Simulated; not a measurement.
## What DFT gives for ThSi2Os2

```
Si Th Os
1.0
     0.00000    4.21169    0.00000
     4.21169    0.00000    0.00000
     2.10584    2.10584   -4.93074
Si Th Os
2 1 2
Direct
  0.37500 0.37500 0.25000
  0.62500 0.62500 0.75000
  0.00000 0.00000 0.00000
  0.75000 0.25000 0.50000
  0.25000 0.75000 0.50000
```

Single point with r2SCAN, spin-orbit coupling. Cutoff 500 eV, PAW datasets, 6×6×6 Γ-centred k mesh, fermi-dirac filling (width 0.1 eV).

The state carries no moments; the state need not be the lowest.

Q: What is the formation energy?

A: -0.80 eV an atom against the elements' usual phases (free molecules for gases, crystals otherwise, with no correction for O₂ or N₂), so it is bound against them; other compounds may still compete. Relaxing would lower it.

Q: What happens at the Fermi level?

A: It is a metal, with about 2.7 states/eV a cell as the mean within 0.25 eV of the Fermi level, mostly Os d (49 %) and Th d (18 %).

Q: How is the charge shared?

A: Bader charges in e: Th +1.93, Si +0.36, Os -1.32. In the mean Th gives up most and Os takes most.

Q: What does the stress say?

A: The pressure is -3.2 GPa (compression positive), so with the atoms held at these fractions the cell would first shrink; the forces are large, so a full relaxation may end otherwise.

Q: Where is the largest force?

A: The largest is on Si1 (and as large on other atoms): 1.06 eV/Å, components (0.00, 0.00, -1.06). It makes 60° with the line to a nearest neighbour, Os4 at 2.44 Å.

Origin: a database entry at a rescaled volume.

Timing: the run behind this (5 atoms in its input) needed 2 min (wall time) on 2 threads (processor not recorded). The program was a development build.
